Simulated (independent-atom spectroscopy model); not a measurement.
**Electron backscattering and penetration of V₄P₃**

Material: V₄P₃, density 5.373 g/cm³ (from a DFT-relaxed cell). Monte Carlo simulation with 6000 electron tracks, free-atom Dirac elastic cross sections and the Joy-Luo stopping power; no straggling, secondaries or channelling.

Input settings:

```yaml
task: "sem"
elements: ["V", "P"]
counts: [4, 3]
density: 5.373   # g/cm^3
beam_energy: [2, 3, 30]   # keV
tilt: 0   # deg
```

Beam tilt 0° from the normal.

| beam (keV) | backscatter coefficient | mean exit energy / beam energy | depth holding 99 % of tracks (nm) | median deposition depth (nm) | radius holding 90 % of exits (nm) |
| --- | --- | --- | --- | --- | --- |
| 2 | 0.26 | 0.66 | 42 | 13 | 21 |
| 3 | 0.25 | 0.66 | 76 | 25 | 41 |
| 30 | 0.22 | 0.65 | 3400 | 1200 | 2000 |

Run: 1.4 s of CPU time on 1 thread of Intel(R) Xeon(R) Processor @ 2.60GHz (shared host), peak memory 0.87 GiB.
